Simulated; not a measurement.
Values for one crystal, relaxed and computed with plane-wave PAW PBEsol; other levels are named.

```yaml
volume_per_atom: 114.72 Å³
electronic_character: metallic (no gap)
Gap with spin–orbit coupling: none (metallic)
Density of states at the Fermi level: 1.1 states/eV per atom (mean over ±0.08 eV)
highest_zone_centre_frequency: 37 cm⁻¹
zone_centre_stability: no imaginary mode at Γ
Bulk modulus (Birch–Murnaghan fit): 1.8 GPa
```

Which of these materials gives this?
A. Ag, simple cubic
B. Ce, fcc (Cu type)
C. Cs, I4_1/amd (Cs on 4b)
D. Sc, dhcp (α-La type)

C, Cs, I4_1/amd (Cs on 4b)

The workflow started from a Materials Project entry (that database holds measured and hypothetical structures alike); the Crystallography Open Database copy checked does not list it. It is not the phase usual at ambient conditions (space group No. 229). Symmetry was held in the PBEsol relaxation. As this level gives no gap, phonon frequencies hold no LO–TO term and depend on the k-mesh and smearing (Fermi–Dirac, 0.1 eV here). Scalar-relativistic: spin–orbit coupling is off unless named, which matters more the heavier the elements.

Potentials: the earlier of the program's two PAW sets. The files were generated under PBE; for other functionals the program regenerates the frozen cores, and for LDA and PBEsol the local potential too.
